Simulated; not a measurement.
MgSe:
```xyz
2
Lattice="0.0000 2.7541 2.7541 2.7541 0.0000 2.7541 2.7541 2.7541 0.0000" Properties=species:S:1:pos:R:3 pbc="T T T"
Mg     2.7541     2.7541     2.7541
Se     0.0000     0.0000     0.0000
```

Relaxed with PBE. Special points in fractions of this cell's reciprocal vectors: Γ (0.000, 0.000, 0.000); X (0.500, 0.000, 0.500); U (0.625, 0.250, 0.625); K (0.375, 0.375, 0.750); L (0.500, 0.500, 0.500); W (0.500, 0.250, 0.750).

List the band energies nearest the valence-band maximum at these points for the unnamed program at the PBE with spin–orbit coupling level (PAW).

In eV from the valence-band maximum; about four levels below and three above (degenerate sets whole), none deeper than 8.9 eV; points with the same levels are listed once.

| k | below | above |
|---|---|---|
| Γ | 0.00 0.00 0.00 0.00 | 2.27 2.27 7.29 7.29 7.29 7.29 |
| X | -1.95 -1.95 -1.74 -1.74 | 1.63 1.63 3.92 3.92 |
| U | -3.34 -3.34 -1.50 -1.50 | 2.88 2.88 6.11 6.11 |
| L | -0.82 -0.82 -0.56 -0.56 | 3.66 3.66 5.94 5.94 5.94 5.94 |
| W | -3.24 -3.24 -2.58 -2.58 | 4.29 4.29 6.75 6.75 |

Space group Fm-3m (rock salt). The cell was relaxed with PBE under the symmetry of its start. The volume moved by -28 % from the start of the relaxation.

Potentials: the later of the program's two PAW sets.
